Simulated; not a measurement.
KHgAs:
```cif
data_As2Hg2K2
_chemical_formula_sum 'K2 Hg2 As2'
_space_group_name_H-M_alt 'P63/mmc'
_space_group_IT_number 194
_space_group_name_Hall '-P 6c 2c'
_cell_length_a 4.61034
_cell_length_b 4.61034
_cell_length_c 10.24583
_cell_angle_alpha 90.000
_cell_angle_beta 90.000
_cell_angle_gamma 120.000
loop_
_atom_site_label
_atom_site_type_symbol
_atom_site_symmetry_multiplicity
_atom_site_Wyckoff_symbol
_atom_site_fract_x
_atom_site_fract_y
_atom_site_fract_z
_atom_site_occupancy
K1 K 2 a 0.00000 0.00000 0.00000 1
Hg1 Hg 2 d 0.66667 0.33333 0.25000 1
As1 As 2 c 0.33333 0.66667 0.25000 1
```

Relaxed with PBE.

Tabulate the valence density and the electron localisation function along the shortest Hg–As contact (2.66 Å), DFT-PBE with PAW potentials.



| distance from Hg (Å) | density (e/Å³) | ELF |
|---|---|---|
| 0.27 | 13.93 | 0.67 |
| 0.40 | 10.67 | 0.59 |
| 0.53 | 7.36 | 0.53 |
| 0.67 | 4.51 | 0.48 |
| 0.80 | 2.37 | 0.41 |
| 0.93 | 1.13 | 0.33 |
| 1.06 | 0.64 | 0.27 |
| 1.20 | 0.46 | 0.27 |
| 1.33 | 0.40 | 0.37 |
| 1.46 | 0.41 | 0.51 |
| 1.60 | 0.48 | 0.59 |
| 1.73 | 0.62 | 0.63 |
| 1.86 | 0.97 | 0.62 |
| 2.00 | 2.05 | 0.55 |
| 2.13 | 4.95 | 0.40 |
| 2.26 | 11.06 | 0.24 |
| 2.40 | 20.41 | 0.17 |

The density is the valence pseudo-density with augmentation charge, so density and ELF within about 1 Å of a nucleus are not all-electron values.

Space group P6_3/mmc. The first step of the workflow began from a Materials Project structure, measured or hypothetical; the Crystallography Open Database files this formula in space group No. 194, but the cells were not matched. Its standing as an ambient phase is unchecked. The PBE relaxation kept the symmetry of its start; of distortions, only those at the zone centre were tested. Spin–orbit coupling is left out wherever it is not named.

Potentials: the later of the program's two PAW sets.
